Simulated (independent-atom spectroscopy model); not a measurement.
**Neutron scattering length density of Ho₃Sb₄Pd₈**

Material: Ho₃Sb₄Pd₈, density 10.687 g/cm³ (from a DFT-relaxed cell). Computed from tabulated neutron scattering lengths and cross sections; absorption goes as the wavelength, and magnetic scattering is left out. The tabulated length and coherent cross section of Ho come from different measurements.

Input settings:

```yaml
task: "neutron"
elements: ["Ho", "Sb", "Pd"]
counts: [3, 4, 8]
density: 10.687   # g/cm^3
wavelength: 0.5   # A
hydrogen: "none present"
```

Wavelength 0.5 Å.

```
Scattering length density                                : 3.33 × 10⁻⁶ Å⁻²
Critical q                                               : 0.0129 Å⁻¹
Absorption coefficient                                   : 0.263 cm⁻¹
Incoherent coefficient                                   : 0.00640 cm⁻¹
N × coherent cross section (no crystal structure)        : 0.263 cm⁻¹
1/e length, absorption and incoherent                    : 37.2 mm
X-ray scattering length density at Cu Kα (rₑNΣf₁, Henke) : 71.9 × 10⁻⁶ Å⁻²
```
